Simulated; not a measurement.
Pt:
```yaml
crystal:
  lattice:
    - [2.52233, 0.00000, 0.00000]
    - [0.00000, 2.52233, 0.00000]
    - [0.00000, 0.00000, 26.00000]
  atoms:
    - { symbol: Pt, position: [0.00000, 0.00000, 0.50000] }
```
The layer is periodic in x and y and isolated along z.

In-plane strain on the PBE-relaxed layer, atoms relaxed; PBE in a plane-wave PAW code. Uniaxial strain lowers the symmetry to Pmmm. Each strained cell holds one atom and stays flat, so buckling under compression is not allowed; words on stability below refer to the unstrained layer.

```csv
strain x / y (%),ΔE (meV/atom),tension xx (N/m),tension yy (N/m),work function (eV)
-4 / -4,139.6,-9.97,-9.97,6.01
-2 / -2,32.0,-4.29,-4.29,6.11
-1 / 0,2.6,-1.32,-0.62,6.18
0 / 0,0.0,0.00,0.00,6.20
1 / 0,2.4,1.17,0.59,6.22
2 / 2,27.0,3.19,3.19,6.27
4 / 4,99.3,5.50,5.50,6.32
```

Space group P4/mmm (flat square-type). The layer was typed in or built on a layer type; whether it exists free-standing was not checked. It is flat by the symmetry kept. Symmetry was held in the PBE relaxation; whether a distortion lowers the energy is not shown. The workflow began spin-polarised and lost its moments. The cell computed holds one atom, so no antiferromagnetic order was within reach. Scalar-relativistic: spin–orbit coupling is off unless named, which matters more the heavier the elements.

Potentials: the later of the program's two PAW sets.
